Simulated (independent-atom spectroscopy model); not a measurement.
X-ray reflectivity of WO₃ / GaN

Model calculation of the specular X-ray reflectivity by Parratt recursion with Névot-Croce roughness and Henke factors; no beam divergence or background; θ is the grazing angle of incidence, not 2θ. Photon energy 6930.3 eV; layers from the top.

```tsv
layer	density (g/cm³)	thickness (nm)	roughness of its top (nm)
WO₃	6.58	3.63	0.43
GaN	6.15	substrate	0.49
```

```tsv
θ (°)	log₁₀ R
0.1	-0.02
0.15	-0.03
0.2	-0.04
0.25	-0.05
0.3	-0.07
0.35	-0.10
0.4	-0.42
0.45	-1.02
0.5	-1.36
0.55	-1.62
0.6	-1.83
0.65	-2.00
0.7	-2.16
0.75	-2.30
0.8	-2.42
0.85	-2.54
0.9	-2.65
0.95	-2.75
1	-2.85
1.05	-2.95
1.1	-3.04
1.15	-3.14
1.2	-3.23
1.25	-3.32
1.3	-3.41
1.35	-3.50
1.4	-3.59
1.45	-3.68
1.5	-3.77
1.55	-3.86
1.6	-3.94
1.65	-4.03
1.7	-4.11
1.75	-4.19
1.8	-4.26
1.85	-4.34
1.9	-4.41
1.95	-4.47
2	-4.54
2.05	-4.60
2.1	-4.66
2.15	-4.72
2.2	-4.77
2.25	-4.83
2.3	-4.89
2.35	-4.95
2.4	-5.01
2.45	-5.07
2.5	-5.13
2.55	-5.20
2.6	-5.26
2.65	-5.33
2.7	-5.40
2.75	-5.47
2.8	-5.54
2.85	-5.61
2.9	-5.68
2.95	-5.75
3	-5.83
3.05	-5.90
```

The reflectivity stays below one half from 0.4° on. Away from its ends the grid shows no minima deeper than 0.02 in log₁₀ R, and log₁₀ R is -5.9 at 3.05°.
